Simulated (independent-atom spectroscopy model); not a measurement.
## ScSi₂: microprobe k-ratios

Material: ScSi₂, density 3.741 g/cm³ (from a cell in the Crystallography Open Database). k-ratios are calculated against notional pure-element standards by Monte Carlo with 8000 tracks; absorption is included, secondary fluorescence is not, and H to Be give no line.

Beam 25 keV at normal incidence, take-off angle 40°.

```tsv
line	mass share (%)	k-ratio	k / mass fraction	escaping fraction	mean depth (nm)
Sc Kα	44.5	0.379	0.85	0.84	1100
Si Kα	55.5	0.452	0.81	0.62	1200
```

Run: 1.4 s of CPU time on 1 thread of Intel(R) Xeon(R) Processor @ 2.60GHz (shared host), peak memory 0.87 GiB. The time includes the standards where they had not yet been cached.
